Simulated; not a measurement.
HfSO in space group P2_13 (No. 198; Hf on 4a, S on 4a, O on 4a) under volume change, plane-wave PAW PBEsol, shape and atoms relaxed at each volume.

```tsv
V (Å³/atom)	E − E(relaxed) (meV/atom)	P (GPa)	gap on the k-mesh (eV)
13.644	67.7	17.47	2.59
14.093	28.4	10.69	2.64
14.543	6.7	4.94	2.70
14.993	0.0	0.01	2.75
15.443	5.9	-4.14	2.79
15.893	22.7	-7.63	2.83
16.342	48.4	-10.62	2.86
```

Problem. What does a third-order Birch–Murnaghan fit give for V₀, B₀ and B′?

Solution. V₀ = 15.00 Å³/atom, B₀ = 150 GPa, B′ = 4.5.

Problem. How does the gap respond to pressure near equilibrium?

Solution. dE_g/d ln V ≈ 1.5 eV, so dE_g/dP = −(dE_g/d ln V)/B₀ ≈ -10 meV/GPa (for the gap sampled on this mesh).

The first step of the workflow began from a Materials Project structure, measured or hypothetical; the Crystallography Open Database copy checked does not list it. Whether it is the stable phase at ambient conditions was not checked. The cell was relaxed with PBEsol under the symmetry of its start; its stability against distortions is not shown here. The run is not spin-polarised. Spin–orbit coupling is left out wherever it is not named.

Potentials: the later of the program's two PAW sets.
